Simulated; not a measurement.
Starting cell, Ga₂Se₃ (space group Cc):

```
Ga2Se3
1.0
    3.28253    -5.73626     0.00000
    3.28253     5.73626     0.00000
   -2.13731     0.00000     6.20920
Ga Se
4 6
Direct
  0.78124   0.27754   0.50478
  0.27754   0.78124   0.00478
  0.41508   0.58658   0.50127
  0.58658   0.41508   0.00127
  0.59637   0.75273   0.89026
  0.75273   0.59637   0.39026
  0.04649   0.20753   0.35694
  0.20753   0.04649   0.85694
  0.37355   0.90334   0.39435
  0.90334   0.37355   0.89435
```

The atoms are displaced by Q × the pattern below (from a DFPT mode at Γ, largest move 1; Q in Å), at fixed cell.

```json
[
 {"atom": "Ga1", "x": "-0.313", "y": "0.791", "z": "0.525"},
 {"atom": "Ga2", "x": "0.313", "y": "0.791", "z": "-0.525"},
 {"atom": "Ga3", "x": "-0.458", "y": "-0.101", "z": "-0.201"},
 {"atom": "Ga4", "x": "0.458", "y": "-0.101", "z": "0.201"},
 {"atom": "Se5", "x": "0.109", "y": "-0.084", "z": "0.040"},
 {"atom": "Se6", "x": "-0.109", "y": "-0.084", "z": "-0.040"},
 {"atom": "Se7", "x": "0.659", "y": "-0.641", "z": "-0.172"},
 {"atom": "Se8", "x": "-0.659", "y": "-0.641", "z": "0.172"},
 {"atom": "Se9", "x": "0.122", "y": "0.115", "z": "0.186"},
 {"atom": "Se10", "x": "-0.122", "y": "0.115", "z": "-0.186"}
]
```

Level of theory: LDA (plane waves to 420 eV, PAW, scalar-relativistic). k mesh 6×6×6 (Γ-centred), Fermi-Dirac smearing 0.05 eV. E stands for the smeared free energy. Compression counts positive. Ga2Se3 was relaxed with its symmetry unable to fall. The zero of ΔE is the undisplaced structure.

| Q (Å) | ΔE (eV/cell) | P (GPa) | −dE/dQ from forces (eV/Å) |
|---|---|---|---|
| -0.100 | 0.439 | 0.89 | 9.063 |
| -0.083 | 0.302 | 0.61 | 7.405 |
| -0.067 | 0.192 | 0.39 | 5.830 |
| -0.050 | 0.107 | 0.22 | 4.318 |
| -0.033 | 0.047 | 0.10 | 2.853 |
| -0.017 | 0.012 | 0.02 | 1.419 |
| 0.000 | 0.000 | 0.00 | 0.000 |
| 0.017 | 0.012 | 0.02 | -1.419 |
| 0.033 | 0.047 | 0.10 | -2.853 |
| 0.050 | 0.107 | 0.22 | -4.318 |
| 0.067 | 0.192 | 0.39 | -5.830 |
| 0.083 | 0.302 | 0.61 | -7.405 |
| 0.100 | 0.439 | 0.89 | -9.063 |

Summary:

The energy at Q = 0.100 Å is 439 meV/cell. Space group of the distorted cell: P1 (No. 1), lowered from Cc. Symmetry of the curve: even: the same for both signs. Shape of the curve: a single well with its minimum at or next to zero displacement. Harmonic wavenumber from the curvature (finite differences): 266 cm⁻¹.

(For displaced atoms, the force is minus the slope of the energy, and its curvature is a force constant, which sets phonon frequencies.)
